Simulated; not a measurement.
Relaxed-ion elastic tensor of AlNi in space group Fd-3m (No. 227; Ni on 8b, Al on 8a) in GPa (Voigt order), PBEsol in a plane-wave PAW code; density 5.89 g/cm³, 12.07 Å³ per atom.

```
     1    2    3    4    5    6
-  ---  ---  ---  ---  ---  ---
1  131  174  174  0.0  0.0  0.0
2  174  131  174  0.0  0.0  0.0
3  174  174  131  0.0  0.0  0.0
4  0.0  0.0  0.0  112  0.0  0.0
5  0.0  0.0  0.0  0.0  112  0.0
6  0.0  0.0  0.0  0.0  0.0  112
```

Task: Is the crystal mechanically stable?

Result: No: the smallest eigenvalue of C is -43.3 GPa.

The start of the workflow was typed in or built on a structure type; neither database checked (COD, Materials Project) lists it. It is not the phase usual at ambient conditions (space group No. 221). The cell was relaxed with PBEsol under the symmetry of its start. At this level the phase is mechanically unstable. The workflow began spin-polarised and lost its moments. As this level gives no gap, shear constants depend on the k-mesh and smearing (Fermi–Dirac, 0.1 eV here).

Potentials: the earlier of the program's two PAW sets. The files were generated under PBE; for other functionals the program regenerates the frozen cores, and for LDA and PBEsol the local potential too.
